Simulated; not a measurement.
A run. Input:

Input:
```yaml
crystal:
  lattice:
    - [3.0775815501, 0.0, 0.0]
    - [-1.538790775, 2.6652638046, 0.0]
    - [0.0, 0.0, 3.5159235079]
  atoms:
    - { symbol: Mg, position: [0.0, 0.0, 0.0] }
    - { symbol: B, position: [0.6666666667, 0.3333333333, 0.5] }
    - { symbol: B, position: [0.3333333333, 0.6666666667, 0.5] }
kpoints:
  mp_grid: { grid: [15, 15, 12] }
basis: { xc_grid: 2 }
hamiltonian:
  xc: pbe
  pseudopotentials: { kind: paw }
scf:
  occupations: { method: gaussian, width: 0.05 }
relax:
  f_tol: 0.01
  max_steps: 60
  cell: { stress_tol: 0.03 }
output: { eigenvalues: true }
```

Output (shortened):

```
Pseudopotential: Mg, paw, valence charge 10
Pseudopotential: B, paw, valence charge 3
Functional definition: PBE
Crystal: 3 atoms, lattice volume = 28.840 Å³
Basis set: ecut = 420 eV, 563 PW (Γ), exchange–correlation on 48×48×48 points (8 copies of the dense FFT grid, shifted against one another)
Bands: 12, of which v1, the nominal top of the filled ones, is band 8 counted from 1 (7 counted from 0)
Symmetry: 24 space group operations
Space group: P6/mmm (ITA 191), of the structure as read, at distance tolerance 3.1e-5 Å
k-points: 189 of 2700
SCF iter   1: F=—  HF=-2236.021571 eV  |F-HF|=—  |Δ(HF+E_count)|=         —  Δρ=9.57e-4  dr2=1.01e-4  ethr=1.77e-3  ⟨swp⟩=5.2  Hψ=12208  notcnv=0
preconditioner: auto → none
SCF iter   2: F=—  HF=-2236.022363 eV  |F-HF|=—  |Δ(HF+E_count)|=   7.92e-4  Δρ=5.75e-4  dr2=4.89e-5  ethr=6.33e-7  ⟨swp⟩=2.7  Hψ=5668  notcnv=0
SCF iter   3: F=—  HF=-2236.022418 eV  |F-HF|=—  |Δ(HF+E_count)|=   5.50e-5  Δρ=1.81e-4  dr2=4.15e-6  ethr=3.06e-7  ⟨swp⟩=2.0  Hψ=3427  notcnv=0  defer=1
SCF iter   4: F=—  HF=-2236.022421 eV  |F-HF|=—  |Δ(HF+E_count)|=   3.43e-6  Δρ=7.26e-5  dr2=5.31e-7  ethr=2.59e-8  ⟨swp⟩=2.3  Hψ=3171  notcnv=0
SCF iter   5: F=—  HF=-2236.022421 eV  |F-HF|=—  |Δ(HF+E_count)|=   2.45e-7  Δρ=3.50e-5  dr2=1.23e-7  ethr=3.32e-9  ⟨swp⟩=2.3  Hψ=3614  notcnv=0  defer=1
SCF iter   6: F=-2236.022421 eV  HF=-2236.022421 eV  |F-HF|=1.93e-8  |Δ(HF+E_count)|=   9.37e-8  Δρ=9.41e-6  dr2=1.36e-8  ethr=6.25e-10  ⟨swp⟩=5.2  Hψ=10075  notcnv=0
SCF 1 converged in 6 iterations: F = -2236.022421 eV  dr2 = 1.36e-8
relax step   1: F+E_penalty+E_count = -2236.02242084 eV  Δ(F+E_penalty+E_count) = +0.000e0 eV  max|allowed force component| = 1.542e-16 eV/Å  Δτ_max = 0.0000 Å  P = -0.027 GPa  Ω = 28.840 Å³  (6 SCF iters, dr2 threshold 1.00e-7 eV, accepted)
Crystal: 3 atoms, lattice volume = 28.892 Å³
iter 1 solved again at ethr=1.35e-7 eV; its pass at ethr=3.10e-3 eV (dr2=2.17e-5 eV) is discarded
SCF iter   1: F=—  HF=-2236.023234 eV  |F-HF|=—  |Δ(HF+E_count)|=         —  Δρ=2.66e-4  dr2=1.37e-5  ethr=1.35e-7  ⟨swp⟩=3.0  Hψ=15238  notcnv=0
preconditioner: auto → none
SCF iter   2: F=—  HF=-2236.023262 eV  |F-HF|=—  |Δ(HF+E_count)|=   2.85e-5  Δρ=1.27e-4  dr2=1.67e-6  ethr=8.57e-8  ⟨swp⟩=2.0  Hψ=2723  notcnv=0
SCF iter   3: F=-2236.023263 eV  HF=-2236.023263 eV  |F-HF|=1.51e-7  |Δ(HF+E_count)|=   1.30e-6  Δρ=4.30e-5  dr2=2.32e-7  ethr=1.87e-9  ⟨swp⟩=5.1  Hψ=10576  notcnv=0
SCF 2 converged in 3 iterations: F = -2236.023263 eV  dr2 = 2.32e-7
relax step   2: F+E_penalty+E_count = -2236.02326347 eV  Δ(F+E_penalty+E_count) = -8.426e-4 eV  max|allowed force component| = 2.059e-16 eV/Å  Δτ_max = 0.0000 Å  P = -0.045 GPa  Ω = 28.892 Å³  energy of the carried Pulay correction = -3.914e-5 eV  (3 SCF …
Crystal: 3 atoms, lattice volume = 28.893 Å³
iter 1 solved again at ethr=4.34e-9 eV; its pass at ethr=3.10e-3 eV (dr2=6.95e-7 eV) is discarded
SCF iter   1: F=—  HF=-2236.023249 eV  |F-HF|=—  |Δ(HF+E_count)|=         —  Δρ=7.95e-5  dr2=8.04e-7  ethr=4.34e-9  ⟨swp⟩=3.0  Hψ=15109  notcnv=0
preconditioner: auto → none
SCF iter   2: F=—  HF=-2236.023278 eV  |F-HF|=—  |Δ(HF+E_count)|=   2.86e-5  Δρ=3.88e-5  dr2=1.36e-7  ethr=4.34e-9  ⟨swp⟩=2.1  Hψ=2976  notcnv=0
SCF iter   3: F=-2236.023278 eV  HF=-2236.023278 eV  |F-HF|=1.04e-8  |Δ(HF+E_count)|=   1.66e-7  Δρ=1.16e-5  dr2=1.66e-8  ethr=2.51e-10  ⟨swp⟩=4.3  Hψ=7991  notcnv=0
SCF 3 converged in 3 iterations: F = -2236.023278 eV  dr2 = 1.66e-8
relax step   3: F+E_penalty+E_count = -2236.02327815 eV  Δ(F+E_penalty+E_count) = -1.468e-5 eV  max|allowed force component| = 2.467e-17 eV/Å  Δτ_max = 0.0000 Å  P = -0.009 GPa  Ω = 28.893 Å³  energy of the carried Pulay correction = -3.641e-5 eV  (3 SCF …
Crystal: 3 atoms, lattice volume = 28.890 Å³
iter 1 solved again at ethr=2.37e-10 eV; its pass at ethr=3.10e-3 eV (dr2=3.79e-8 eV) is discarded
SCF iter   1: F=—  HF=-2236.023252 eV  |F-HF|=—  |Δ(HF+E_count)|=         —  Δρ=8.91e-6  dr2=3.01e-8  ethr=2.37e-10  ⟨swp⟩=2.5  Hψ=15007  notcnv=0
preconditioner: auto → none
SCF iter   2: F=-2236.023281 eV  HF=-2236.023281 eV  |F-HF|=1.25e-9  |Δ(HF+E_count)|=   2.82e-5  Δρ=3.36e-6  dr2=1.49e-9  ethr=2.32e-11  ⟨swp⟩=3.0  Hψ=9171  notcnv=0
SCF 4 converged in 2 iterations: F = -2236.023281 eV  dr2 = 1.49e-9
relax step   4: F+E_penalty+E_count = -2236.02328057 eV  Δ(F+E_penalty+E_count) = -2.419e-6 eV  max|allowed force component| = 1.018e-16 eV/Å  Δτ_max = 0.0000 Å  P = -0.004 GPa  Ω = 28.890 Å³  energy of the carried Pulay correction = -3.450e-5 eV  (2 SCF …
Crystal: 3 atoms, lattice volume = 28.890 Å³
iter 1 solved again at ethr=4.61e-8 eV; its pass at ethr=3.10e-3 eV (dr2=7.38e-6 eV) is discarded
SCF iter   1: F=—  HF=-2236.023291 eV  |F-HF|=—  |Δ(HF+E_count)|=         —  Δρ=1.38e-5  dr2=6.14e-9  ethr=4.61e-8  ⟨swp⟩=3.3  Hψ=18868  notcnv=0
preconditioner: auto → none
SCF iter   2: F=—  HF=-2236.023318 eV  |F-HF|=—  |Δ(HF+E_count)|=   2.77e-5  Δρ=7.15e-6  dr2=1.67e-9  ethr=3.84e-11  ⟨swp⟩=2.1  Hψ=3804  notcnv=0
SCF iter   3: F=—  HF=-2236.023318 eV  |F-HF|=—  |Δ(HF+E_count)|=   1.64e-8  Δρ=6.47e-7  dr2=1.37e-10  ethr=1.05e-11  ⟨swp⟩=2.1  Hψ=3080  notcnv=0
SCF iter   4: F=-2236.023318 eV  HF=-2236.023318 eV  |F-HF|=1.05e-11  |Δ(HF+E_count)|=  9.09e-12  Δρ=1.85e-7  dr2=3.34e-12  ethr=1.00e-12  ⟨swp⟩=4.0  Hψ=10479  notcnv=0
SCF 5 converged in 4 iterations: F = -2236.023318 eV  dr2 = 3.34e-12
relax step   5: F+E_penalty+E_count = -2236.02331835 eV  Δ(F+E_penalty+E_count) = -3.779e-5 eV  max|allowed force component| = 1.018e-16 eV/Å  Δτ_max = 0.0000 Å  P = -0.003 GPa  Ω = 28.890 Å³  stress off target by 7.85e-3 GPa  SCF on the basis re-selected at …
basis re-selected at this cell: Δ(F+E_penalty+E_count) = -3.779e-5 eV, ΔP = +0.001 GPa vs the last step
the relaxation is at rest under the 24 symmetry operations that the run kept from its start: a minimum is not shown …
SCF converged after 4 iterations
Stability not checked: this state was not tested for a lower state beside it, because too few of the mixer's solves of this state at the end of the SCF gave a …
Free energy (F): -2236.023318 eV
Harris-Foulkes:  -2236.023318 eV  (|F-HF|=1.05e-11)
Internal energy: -2236.022583 eV  (E = F + TS)
E sigma→0 (E₀):  -2236.022951 eV
Entropy (-TS):   -0.000736 eV (-0.245 meV/atom)
Fermi energy:    9.274878 eV
--- Per-component energies (eV) ---
  E_band       = -292.844925
  E_kinetic    = 174.031727
  E_local      = -1519.024842  (includes V_loc(G=0)·N_el)
  E_nonlocal   = 118.108046
  E_hartree    = 540.595021
  E_xc         = -94.225411
  E_vxc        = -115.012582  (∫ρ·V_xc dr)
  E_paw        = -448.995291  (= ΣΔE_a)
  E_vpaw       = -32.137331  (= ΣTr[D̂ρ^β])
  E_aug_tail   = -0.000012  (compensation charges beyond the density's cutoff)
  E_ewald      = -1006.511820
  E_smearing   = -0.000736  (= −TS)
  E_closure    =  0.000000  (closes the sum)
  Σ components = -2236.023318   (vs F -2236.023318, Δ=0.00e0)
  [band-id]    e_kinetic+e_local+e_nonlocal+2·e_hartree+e_vxc+e_vpaw+e_augmentation_tail = -292.844953   (vs E_band -292.844925, Δ=-2.86e-5)
--- Forces (eV/Å), atoms counted from 1 ---
  atom   1  Mg     0.00000000     0.00000000     0.00000000
  atom   2  B      0.00000000     0.00000000     0.00000000
  atom   3  B      0.00000000     0.00000000     0.00000000
  max |Σ_I F_I| component: 3.70e-17 eV/Å
--- Stress (GPa, compression-positive) ---
       -0.007846       0.000000       0.000000
        0.000000      -0.007846       0.000000
        0.000000       0.000000       0.007339
  P = ⅓ Tr σ = -0.0028 GPa (-0.028 kbar)
--- Band table (eV; the first three rows and the last of 189) ---
  k-point 0: bands = ["-65.9012", "-32.6494", "-32.6494", "-32.6331", "-3.1630", "6.2676", "9.6834", "9.6834", "10.8279", "15.6869", "15.6869", "17.5347"]
  k-point 1: bands = ["-65.9012", "-32.6494", "-32.6494", "-32.6336", "-3.1034", "5.7861", "9.7059", "9.7059", "11.4490", "15.7062", "15.7062", "17.5217"]
  k-point 2: bands = ["-65.9012", "-32.6493", "-32.6493", "-32.6349", "-2.9295", "4.7818", "9.7686", "9.7686", "12.8708", "15.7604", "15.7604", "17.4863"]
  k-point 188: bands = ["-65.8970", "-32.6773", "-32.6773", "-32.6327", "2.9050", "2.9050", "4.0911", "7.2996", "7.2996", "12.8783", "21.0040", "21.2968"]
--- Relaxed structure (4 steps of the walk, 4 accepted, 1 SCFs on fresh bases) ---
  F+E_penalty+E_count = -2236.02331835 eV   max|allowed force component| = 1.018e-16 eV/Å   (the final SCF, on the basis selected at the relaxed cell)
  cell:  # Å, volume = 28.8904 Å³
    - [3.071557540984802, -2.881110183207738e-11, 0.0]
    - [-1.5357787704674501, 2.6600468596929066, 0.0]
    - [0.0, 0.0, 3.535942930993155]
  atoms:
    - { symbol: Mg, position: [0.0, 0.0, 0.0] }
    - { symbol: B, position: [0.6666666666666667, 0.3333333333333333, 0.5] }
    - { symbol: B, position: [0.3333333333333333, 0.6666666666666666, 0.5] }
```

Cost: roughly 14 core-seconds on shared cores.

The PBE relaxation kept the symmetry of its start.

Potentials: the later of the program's two PAW sets.

The program is a plane-wave DFT code.
